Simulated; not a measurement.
Relaxed-ion elastic tensor of NiO (nearly rock salt, space group No. 166) in GPa (Voigt order), r²SCAN (plane waves, PAW); density 6.88 g/cm³, 9.02 Å³ per atom.

```
  348    146    162   26.5    0.0    0.0
  146    348    162  -26.5    0.0    0.0
  162    162    321    0.0    0.0    0.0
 26.5  -26.5    0.0    119    0.0    0.0
  0.0    0.0    0.0    0.0    119   26.5
  0.0    0.0    0.0    0.0   26.5    101
```

### Question
Is the crystal mechanically stable?

### Answer
Yes: the smallest eigenvalue of C is 81.8 GPa.

### Question
Work out the Voigt, Reuss and Hill averages.

### Answer
K_V = 217, K_R = 217, K_H = 217; G_V = 104, G_R = 97.5, G_H = 101 GPa.

### Question
Give Young's modulus, Poisson's ratio, Pugh's ratio and the universal anisotropy index.

### Answer
E = 9KG/(3K + G) = 262 GPa; ν = 0.30; K/G = 2.16 (ductile by the Pugh limit of 1.75); A_U = 5G_V/G_R + K_V/K_R − 6 = 0.34.

### Question
Estimate the sound speeds and the Debye temperature.

### Answer
v_l = √((K + 4G/3)/ρ) = 7150 m/s, v_t = √(G/ρ) = 3830 m/s, mean 4280 m/s; Θ = (h/k)(3n/4πV)^(1/3) v_m = 612 K.

Space group R-3m (nearly rock salt). The cell lies within 0.08 Å of space group Fm-3m (rock salt), so the lower symmetry may be a remainder of the relaxation or due to the spin order. The r²SCAN relaxation kept the symmetry of its start, as lowered by the spin order. The final state is antiferromagnetic, chosen from 3 collinear starts compared on coarse meshes (ties went to the first, and starts can fall back to one state), not a proven ground state. Textbook magnetic order: antiferromagnetic. Other orbital occupations within this spin state were not tried. No Hubbard U is applied.

Potentials: the later of the program's two PAW sets.
